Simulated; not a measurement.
A generated cell, not matched to a known phase here, of BaCaF4: R-3m, hexagonal axes (No. 166), hR6; a = b = 4.1185 Å, c = 19.9151 Å, α = β = 90.00°, γ = 120.00°; Ba 3a (0.000, 0.000, 0.000); Ca 3b (0.000, 0.000, 0.500); F 6c (0.000, 0.000, 0.384); F 6c (0.000, 0.000, 0.133). These are PBEsol (plane waves to 420 eV, PAW, scalar-relativistic) values and carry that method's errors. Element references, the lowest calculated here: Ca (Fm-3m), Ba (Im-3m), F (R-3m, a generated molecular cell); gases are represented by their molecular solids.

Q: What is the computed formation energy of this R-3m form of BaCaF4 from the elements (PBEsol)?

A: -3.87 eV/atom.

Q: How does this cell stand against the other phases calculated?

A: It lies 0.05 eV/atom above their hull: BaCaF4 → BaF2 + CaF2 (CaF2 Fm-3m, BaF2 Fm-3m) releases that much. A lower structure of this composition may exist.

Hull of the energies calculated here, no anion corrections, zero temperature, no zero-point energy; an uncalculated phase could lie lower. Values are rounded to 0.01 eV/atom. Not shown to be the ambient phase of their composition (a lower form may be missing, and a cell relaxed within its start's symmetry can be a saddle point): BaCaF4 (R-3m). The compounds carry no spin polarisation.
